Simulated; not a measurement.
Formation energies at 0 K from the unnamed program at the PBE level (PAW), against the elements in the same set-up, with no fitted corrections:

| phase | ΔH_f (eV/atom) |
|---|---|
| Hf2N, anti-rutile | -1.187 |
| Hf3N4, Pnma (Pearson symbol oP28) | -1.572 |
| HfN, rock salt | -1.650 |

Question: Is Hf3N2, R-3m (Hf on 6c, Hf on 3a, N on 6c) stable against these phases and the elements? Estimate its formation energy too.

Answer: Its ΔH_f is -1.400 eV/atom. The lowest competing mixture is 0.60 Hf2N + 0.40 HfN (fractions of atoms) at -1.372 eV/atom, so it lies 29 meV/atom below it and is stable within this set. The full set behind this holds at least three quarters of the ordered compounds of these elements in the selection from the Crystallography Open Database that was checked; others could change the result.

Standing as an ambient phase not checked: Hf3N2, R-3m (Hf on 6c, Hf on 3a, N on 6c); Hf2N, anti-rutile; Hf3N4, Pnma (Pearson symbol oP28). All cells were relaxed under the symmetry of their starts (and spin orders); stability against distortions was not tested throughout. Rows with no word on spin ran without spin polarisation. Spin–orbit coupling is left out wherever it is not named.

Potentials: the later of the program's two PAW sets.

Formation energies count from the lowest solids of the elements computed at the same level, not from gases.
